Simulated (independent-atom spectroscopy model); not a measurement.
k-ratios are calculated against notional pure-element standards by Monte Carlo with 8000 tracks; absorption is included, secondary fluorescence is not, and H to Be give no line.

Q: At 10 keV and take-off angle 52.5° a compound of density 7.751 g/cm³ gives the k-ratios V Kα 0.587, Sb Lα 0.402. It holds only these elements. What is its simplest formula?

A: The composition follows by iterating the matrix correction: V₃Sb, with mass fractions V 55.7 %, Sb 44.3 %. The matrix corrections, mass fraction over k-ratio, are V 0.95, Sb 1.10; the escaping fractions of the generated X-rays are V 0.96, Sb 0.97.

Run: 0.40 s of CPU time on 1 thread of Intel(R) Xeon(R) Processor @ 2.60GHz (shared host), peak memory 0.87 GiB. The time includes the standards where they had not yet been cached.
